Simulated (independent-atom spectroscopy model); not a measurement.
**Sr₂H₃I: electron backscattering and penetration**

Material: Sr₂H₃I, density 4.231 g/cm³ (from a DFT-relaxed cell). Monte Carlo simulation with 6000 electron tracks, free-atom Dirac elastic cross sections and the Joy-Luo stopping power; no straggling, secondaries or channelling.

Beam tilt 30° from the normal.

| beam (keV) | backscatter coefficient | mean exit energy / beam energy | depth holding 99 % of tracks (nm) | median deposition depth (nm) | radius holding 90 % of exits (nm) |
| --- | --- | --- | --- | --- | --- |
| 7 | 0.40 | 0.73 | 410 | 110 | 230 |
| 15 | 0.41 | 0.74 | 1400 | 400 | 770 |
| 30 | 0.41 | 0.74 | 4300 | 1200 | 2400 |

Run: 1.3 s of CPU time on 1 thread of Intel(R) Xeon(R) Processor @ 2.60GHz (shared host), peak memory 0.87 GiB.
